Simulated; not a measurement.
According to DFT-HSE06 with PAW potentials, HfO₂ in the fluorite structure (Fm-3m) relaxes to a = 5.057 Å. Hf has 8 nearest neighbours from 2.19 Å (cubic); O has 4 nearest neighbours from 2.19 Å (tetrahedral).

It is gapped at this level: 5.41 eV (direct). The valence maximum lies at X and the conduction minimum at X (3 equivalent valleys). Gap from HSE06 with spin–orbit coupling: 5.42 eV (at the special points and the edges found without it).

The bulk modulus is 271 GPa. Bader charges are Hf +2.82, O -1.41 e.

This is a known high-temperature phase of the composition, computed here at zero pressure and temperature. The cell was relaxed with HSE06 under the symmetry of its start; its stability against distortions is not shown here. The run is not spin-polarised. The hybrid was solved on a coarse mesh, the path and, where they were found, the r²SCAN edge points; its band edges are the extreme levels among these. Scalar-relativistic: spin–orbit coupling is off unless named, which matters more the heavier the elements.

Potentials: the earlier of the program's two PAW sets. The files were generated under PBE; for other functionals the program regenerates the frozen cores, and for LDA and PBEsol the local potential too.
